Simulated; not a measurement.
# AlFe: from a starting cell to a relaxed one

The start is a generated trial cell of AlFe in the AFLOW prototype AB_hP12_194_af_bf (as in MoC). The cell and all atomic positions are relaxed at zero pressure with PBE (plane waves to 420 eV, PAW, scalar-relativistic). The first steps use a coarse 9×9×2 k-mesh.

The start:
```yaml
crystal:
  lattice:
    - [3.20385, 0.00000, 0.00000]
    - [-1.60193, 2.77462, 0.00000]
    - [0.00000, 0.00000, 15.55092]
  atoms:
    - { symbol: Fe, position: [0.00000, 0.00000, 0.25000] }
    - { symbol: Fe, position: [0.00000, 0.00000, 0.75000] }
    - { symbol: Fe, position: [0.33333, 0.66667, 0.58300] }
    - { symbol: Fe, position: [0.66667, 0.33333, 0.08300] }
    - { symbol: Fe, position: [0.66667, 0.33333, 0.41700] }
    - { symbol: Fe, position: [0.33333, 0.66667, 0.91700] }
    - { symbol: Al, position: [0.00000, 0.00000, 0.00000] }
    - { symbol: Al, position: [0.00000, 0.00000, 0.50000] }
    - { symbol: Al, position: [0.33333, 0.66667, 0.16600] }
    - { symbol: Al, position: [0.66667, 0.33333, 0.66600] }
    - { symbol: Al, position: [0.66667, 0.33333, 0.83400] }
    - { symbol: Al, position: [0.33333, 0.66667, 0.33400] }
```
Spin-polarised start, with parallel moments on Fe.

```yaml
initial_pressure: "+37 GPa (positive: the cell is compressed)"
outcome: The space group stays P6₃/mmc (No. 194) (the run could not lower it), with 12 atoms in the primitive magnetic cell
energy_released: 0.86 eV/atom
volume_change: +12.1 %, from 11.52 to 12.91 Å³/atom
Shortest distances (start → end): "The closest pairs of elements (up to four, under 3.6 Å), start → end: Al–Fe 2.26 → 2.43 Å; Fe–Fe 3.18 → 2.34 Å; Al–Al 2.61 → 2.60 Å"
moments_at_the_end: net 1.00 μB/atom, ferromagnetic
optimiser_moves: 35
```

Final values are on a 10×10×4 k-mesh of the relaxed cell. Spin state reached: ferromagnetic (net 1.00 μB/atom), from parallel starting moments; other spin orders were not run from this start.

The run could not lose the symmetry of its start: the end is stationary, and may be a saddle point rather than a minimum.

The relaxed structure here is a generated cell of AlFe: the first start was made by placing the elements on the sites of a structure type, and the end was not matched to a known phase here, so it may be hypothetical. Known forms of AlFe include space group No. 221.
